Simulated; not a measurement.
Zr2NS2:
```yaml
crystal:
  lattice:
    - [3.43580, 0.00000, 0.00000]
    - [-1.71790, 2.97549, 0.00000]
    - [0.00000, 0.00000, 38.00000]
  atoms:
    - { symbol: S, position: [0.33333, 0.66667, 0.42512] }
    - { symbol: Zr, position: [0.66667, 0.33333, 0.46600] }
    - { symbol: N, position: [0.00000, 0.00000, 0.50000] }
    - { symbol: Zr, position: [0.33333, 0.66667, 0.53400] }
    - { symbol: S, position: [0.66667, 0.33333, 0.57488] }
```
Free-standing layer in the xy plane with vacuum along z and no interaction between images.

Relaxed with r²SCAN+D4.

**Question.** Tabulate the total density of states from the unnamed program at the r²SCAN+D4 level (PAW).

**Answer.** States/eV per cell of 5 atoms, means over 0.25 eV bins, energy of the bin centre from the Fermi level.

| E (eV) | total |
|---|---|
| -7.85 | 0.00 |
| -7.60 | 0.00 |
| -7.35 | 0.00 |
| -7.10 | 0.00 |
| -6.85 | 0.00 |
| -6.60 | 0.00 |
| -6.35 | 0.80 |
| -6.10 | 1.58 |
| -5.85 | 2.56 |
| -5.60 | 2.79 |
| -5.35 | 1.91 |
| -5.10 | 5.48 |
| -4.85 | 7.02 |
| -4.60 | 2.20 |
| -4.35 | 4.16 |
| -4.10 | 6.52 |
| -3.85 | 2.09 |
| -3.60 | 1.14 |
| -3.35 | 4.55 |
| -3.10 | 4.12 |
| -2.85 | 4.52 |
| -2.60 | 4.97 |
| -2.35 | 6.14 |
| -2.10 | 4.61 |
| -1.85 | 2.60 |
| -1.60 | 1.61 |
| -1.35 | 0.41 |
| -1.10 | 0.34 |
| -0.85 | 0.84 |
| -0.60 | 0.94 |
| -0.35 | 1.05 |
| -0.10 | 1.16 |
| 0.15 | 1.29 |
| 0.40 | 1.71 |
| 0.65 | 1.23 |
| 0.90 | 1.29 |
| 1.15 | 1.48 |
| 1.40 | 1.38 |
| 1.65 | 1.96 |
| 1.90 | 2.70 |
| 2.15 | 3.80 |
| 2.40 | 4.09 |
| 2.65 | 3.53 |
| 2.90 | 3.26 |
| 3.15 | 4.37 |
| 3.40 | 2.53 |
| 3.65 | 4.02 |
| 3.90 | 5.49 |
| 4.15 | 7.18 |
| 4.40 | 4.43 |
| 4.65 | 2.66 |

Space group P-3m1 (M2XT2 MXene (fcc sites)-type). The layer was typed in or built on a layer type; whether it exists free-standing was not checked. Symmetry was held in the r²SCAN+D4 relaxation; its stability against distortions is not shown here. The workflow began spin-polarised and lost its moments. Scalar-relativistic: spin–orbit coupling is off unless named, which matters more the heavier the elements.

Potentials: the later of the program's two PAW sets.
